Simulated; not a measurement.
PbO₂:
```yaml
crystal:
  lattice:
    - [5.08153, 0.00000, 0.00000]
    - [0.00000, 5.08153, 0.00000]
    - [0.00000, 0.00000, 3.44358]
  atoms:
    - { symbol: Pb, position: [0.00000, 0.00000, 0.00000] }
    - { symbol: Pb, position: [0.50000, 0.50000, 0.50000] }
    - { symbol: O, position: [0.30795, 0.30795, 0.00000] }
    - { symbol: O, position: [0.69205, 0.69205, 0.00000] }
    - { symbol: O, position: [0.19205, 0.80795, 0.50000] }
    - { symbol: O, position: [0.80795, 0.19205, 0.50000] }
```

Relaxed with the unnamed program at the PBE level (PAW). Indices refer to the conventional cell of P4_2/mnm, a = b = 5.082 Å, c = 3.444 Å, α = β = γ = 90.00°.

Question: Simulate the powder diffraction pattern (neutron, λ = 1.5401 Å; lines above 1 %) up to 2θ = 90°.

Answer: Simulated powder pattern, neutron, λ = 1.5401 Å (kinematic, ideal powder, no thermal factors, coherent scattering alone; the 30 strongest lines at most, above 1 %, up to 2θ = 90°):

```tsv
2θ (°)	d (Å)	I/Imax (%)	hkl
24.75	3.593	64	(110)
31.34	2.851	19	(101)
36.09	2.486	54	(111)
39.61	2.273	23	(210)
47.91	1.897	100	(211)
50.76	1.797	37	(220)
53.13	1.722	30	(002)
57.27	1.607	7.9	(310)
57.82	1.593	6.2	(221)
59.46	1.553	27	(112)
60.88	1.520	85	(301)
63.85	1.456	10	(311)
66.24	1.409	2.4	(320)
68.26	1.372	19	(212)
72.37	1.304	1.0	(321)
74.62	1.270	9.5	(400)
76.55	1.243	40	(222)
77.34	1.232	18	(410)
80.02	1.198	26	(330)
81.91	1.175	9.8	(312)
83.15	1.160	23	(411)
85.33	1.136	10	(420)
86.91	1.120	3.9	(103)
89.54	1.093	14	(113)
89.83	1.091	3.5	(322)
```

The PBE relaxation kept the symmetry of its start. Spin–orbit coupling is left out wherever it is not named.

Potentials: the later of the program's two PAW sets.
